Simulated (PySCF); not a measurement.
A molecule has these computed properties:

| Property | Value |
|---|---|
| mean static polarisability (PBE/def2-TZVPD, PySCF; gas phase, geometry r2SCAN-D4/def2-TZVP) | 64.3 bohr³ |
| orbital gap (B3LYP/def2-TZVPD, PySCF; gas phase, geometry r2SCAN-D4/def2-TZVP) | 3.21 eV |
| orbital gap (PBE/def2-TZVPD, PySCF; gas phase, geometry r2SCAN-D4/def2-TZVP) | 1.90 eV |
| highest occupied level (B3LYP/def2-TZVPD, PySCF; gas phase, geometry r2SCAN-D4/def2-TZVP) | -6.10 eV |
| dipole moment (PBE/def2-TZVPD, PySCF; gas phase, geometry r2SCAN-D4/def2-TZVP) | 0.60 D |
| mean static polarisability (B3LYP/def2-TZVPD, PySCF; gas phase, geometry r2SCAN-D4/def2-TZVP) | 62.9 bohr³ |
| highest occupied level (PBE/def2-TZVPD, PySCF; gas phase, geometry r2SCAN-D4/def2-TZVP) | -5.29 eV |
| dipole moment (B3LYP/def2-TZVPD, PySCF; gas phase, geometry r2SCAN-D4/def2-TZVP) | 0.62 D |

Problem. To which candidate do these values belong?
A) CClF (SMILES F[C]Cl)
B) SSn (SMILES [S]=[Sn])
C) FSn+ (SMILES [F][Sn+])
D) CH4Sn (SMILES [CH3][SnH])

Solution. D, CH4Sn (SMILES [CH3][SnH]). The others differ: CClF (SMILES F[C]Cl) has mean static polarisability 31.6 bohr³ (PBE/def2-TZVPD, PySCF; gas phase, geometry ωB97X-D3(BJ)/def2-TZVP) and dipole moment 0.90 D (PBE/def2-TZVPD, PySCF; gas phase, geometry ωB97X-D3(BJ)/def2-TZVP); SSn (SMILES [S]=[Sn]) has dipole moment 3.26 D (PBE/def2-TZVPD, PySCF; gas phase, geometry PBE-D3(BJ)/def2-TZVP) and orbital gap 3.09 eV (PBE/def2-TZVPD, PySCF; gas phase, geometry PBE-D3(BJ)/def2-TZVP); FSn+ (SMILES [F][Sn+]) has highest occupied level -15.16 eV (PBE/def2-TZVPD, PySCF; gas phase, geometry PBE0-D3(BJ)/def2-TZVP) and orbital gap 5.08 eV (PBE/def2-TZVPD, PySCF; gas phase, geometry PBE0-D3(BJ)/def2-TZVP).
